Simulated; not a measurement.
## Trial inputs on InPt

All trials start from this input:

```yaml
crystal:
  lattice:
    - [1.5824430615, 0.9136239275, 4.3286344515]
    - [-1.5824430615, 0.9136239275, 4.3286344515]
    - [0.0, -1.8272478551, 4.3286344515]
  atoms:
    - { symbol: In, position: [0.5, 0.5, 0.5] }
    - { symbol: Pt, position: [0.0, 0.0, 0.0] }
basis:
  ecutwfc: 420
kpoints:
  mp_grid: { grid: [6, 6, 6] }
hamiltonian:
  xc: pbe
scf:
  occupations: { method: gaussian, width: 0.1 }
output:
  forces: true
  stress: true
  eigenvalues: true
```

Command:

```bash
dft run input.yaml --threads 1 --pin off --max-ram 1331MiB --backend cpu --events-out ev --progress --plain --runs-dir out
```

The run converges in 6 SCF iterations on 32 irreducible k-points: pressure -0.07 GPa, no gap.

Settings here are deliberately varied, not converged. Each trial's input is given as a difference from the reference's; energies are extrapolated to zero smearing where there is one, and pressure is positive in compression. Charged cells sit in a uniform background, and their pressures hang on that convention.

Trial 1:

```diff
 basis:
+  xc_grid: 2
 kpoints:
-  mp_grid: { grid: [6, 6, 6] }
+  mp_grid: { kspacing: 1.3 }
 hamiltonian:
+  hubbard:
+    sites: [{ species: Pt, l: d, u: 7.9, j: 0.88 }]
+    projectors: ortho-atomic
```

The run converges in 10 SCF iterations on 4 irreducible k-points: pressure 9.01 GPa, no gap. It warns that the count of filled bands differs between k-points. Under a U the state reached may not be the lowest.

Trial 2:

```diff
 basis:
-  ecutwfc: 420
+  ecutwfc: "18 Ry"
 scf:
+  max_iter: 300
```

The run converges in 7 SCF iterations on 32 irreducible k-points: energy 1.52 eV per atom above the reference, pressure 3.33 GPa (unreliable at so low a cutoff), no gap. It warns that the cutoff lies under the recommended one, 420 eV for these potentials.

Trial 3:

```diff
 basis:
-  ecutwfc: 420
+  ecutwfc: 190
 scf:
-  occupations: { method: gaussian, width: 0.1 }
+  occupations: { method: tetrahedron_uncorrected }
+  algorithm: density_mixing
+  max_iter: 63
```

The run converges in 8 SCF iterations on 32 irreducible k-points: energy 13.32 eV per atom above the reference, pressure -0.51 GPa (unreliable at so low a cutoff), no gap. It warns that the printed bands weren't solved further after the SCF; that the cutoff lies under the recommended one, 420 eV for these potentials.

Trial 4:

```diff
 crystal:
   atoms:
-    - { symbol: Pt, position: [0.0, 0.0, 0.0] }
+    - { symbol: Pt, position: [0.0, 0.0, 0.0], spin: -4.0 }
 basis:
-  ecutwfc: 420
+  ecutwfc: 240
 kpoints:
-  mp_grid: { grid: [6, 6, 6] }
+  mp_grid: { grid: [3, 3, 3] }
 hamiltonian:
-  xc: pbe
+  xc: revpbe
 scf:
+  lower_state_search: "off"
+  n_extra_bands: 8
+  max_iter: 60
 output:
+  populations: true
+magnetization:
+  spin_polarized: true
```

The run converges in 27 SCF iterations on 6 irreducible k-points: pressure 5.93 GPa (unreliable at so low a cutoff), no gap, cell moment 0.00 μB. It warns that the cutoff lies under the recommended one, 420 eV for these potentials; that the starting moments were lost.

Trial 5 (volume scaled):

```diff
 crystal:
   lattice:
-    - [1.5824430615, 0.9136239275, 4.3286344515]
-    - [-1.5824430615, 0.9136239275, 4.3286344515]
-    - [0.0, -1.8272478551, 4.3286344515]
+    - [1.5077643191, 0.8705081355, 4.1243572897]
+    - [-1.5077643191, 0.8705081355, 4.1243572897]
+    - [0.0, -1.741016271, 4.1243572897]
+total_charge: -0.1
 basis:
-  ecutwfc: 420
+  ecutwfc: "14 Ha"
 kpoints:
-  mp_grid: { grid: [6, 6, 6] }
+  mp_grid: { kspacing: 0.73 }
 hamiltonian:
-  xc: pbe
+  xc: revpbe
 scf:
+  lower_state_search: standard
+  max_iter: 20
 output:
+  dos: {}
```

The run converges in 6 SCF iterations on 13 irreducible k-points: pressure 29.91 GPa (with the neutralising background of the charged cell), no gap. It warns that the cutoff lies under the recommended one, 420 eV for these potentials.

Trial 6:

```diff
 scf:
-  occupations: { method: gaussian, width: 0.1 }
+  occupations: { method: tetrahedron }
+  max_iter: 60
```

The run converges in 6 SCF iterations on 32 irreducible k-points: energy 8.67 meV per atom below the reference, pressure -0.14 GPa, no gap. It warns that the printed bands weren't solved further after the SCF; that forces and stress under tetrahedra may miss the energy's slope.

Wall-clock times with 2 atoms in the input: PBE+U single point, 1.8 s; PBE single point (4 runs), 2.1 to 3 s each; revPBE single point (2 runs), 2.6 to 3.5 s each. They ran on one thread (processor not recorded). The times give a sense of scale, and aren't a controlled comparison. The program was a development build.
